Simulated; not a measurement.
## MoS2 with Mn replacing Mo: do the settings matter for the field gradients?

Cell: a supercell of MoS2 (space group P6_3/mmc) built from a structure deposited in the COD, with all atoms left at the host's positions.

Space group P-6m2 (No. 187); a = 6.3380, c = 12.3240 Å, γ = 120.00°.

```csv
site,Wyckoff,site symmetry,x,y,z
Mn,1a,-6m2,0.0000,0.0000,0.0000
Mo2,3j,mm2,0.0000,0.5000,0.0000
Mo5,3k,mm2,0.1667,0.8333,0.5000
Mo8,1f,-6m2,0.6667,0.3333,0.5000
S9,2g,3m.,0.0000,0.0000,0.3730
S10,6n,.m.,0.0000,0.5000,0.3730
S13,6n,.m.,0.1667,0.8333,0.8730
S16,2i,3m.,0.6667,0.3333,0.8730
```

One atom of each set is listed.

Reference run. The numbers come from a DFT calculation (PBE, plane waves and PAW, scalar-relativistic, collinear spin, 420 eV cutoff, Γ-centred 4×4×2 k-points, Fermi–Dirac smearing 0.01 eV, cell charge -1). Start moments as typed (μB): 4 on each Mn, none on the rest.

Question: The input is changed as follows: `kpoints.mp_grid.grid`: [4, 4, 2] → [5, 5, 2]. What happens to V_zz (10²¹ V/m²) and η?

Answer: 

```tsv
site	V_zz reference	η reference	V_zz changed	η changed
Mn	-0.41	0.00	-0.65	0.00
Mo2	-7.28	0.29	-7.42	0.29
Mo5	-7.54	0.01	-7.55	0.02
Mo8	-7.28	0.00	-7.31	0.00
S9	-5.28	0.00	-5.28	0.00
S10	-5.21	0.00	-5.21	0.01
S13	-4.27	0.37	-4.22	0.34
S16	-4.88	0.00	-4.89	0.00
```

The largest change of V_zz is on Mn, from -0.41 to -0.65. In per cent, |V_zz| changes by 0 to +2 on Mo, -1 to 0 on S (all sites that start above 2). That the mesh alone moves the values this far shows that they aren't yet converged in k-points. SCF iterations: 20 and 21.

On the reference run: The defect repeats with the cell of 24 atoms, so it feels its images: sites between two images don't show the values beside a lone defect, and zeros or small values of η there can come from the images' arrangement. Mo and S carry a gradient in the pure host already, so the values there aren't the defect's effect alone. A uniform background compensates the cell's charge. The defect cell has no gap above 0.1 eV on its mesh, so the values can hang on the smearing and the k-mesh. Without spin–orbit coupling (the program notes it for Mo) the gradients can shift by some per cent, and by up to a factor of two, as the program warns. The neighbours have not yet relaxed around the defect (largest force 0.67 eV/Å), so a real crystal will differ.

Of two timed runs behind this (inputs of 24 atoms), the shorter took 69 s of wall time and the longer 1.7 min, on 4 threads of Arm Neoverse V1. Launch command: `dft run input.yaml --threads 4 --pin off --max-ram 8192MiB --backend cpu --events-out ev --progress --plain --runs-dir out`. The machines were shared, and the program was a development build.
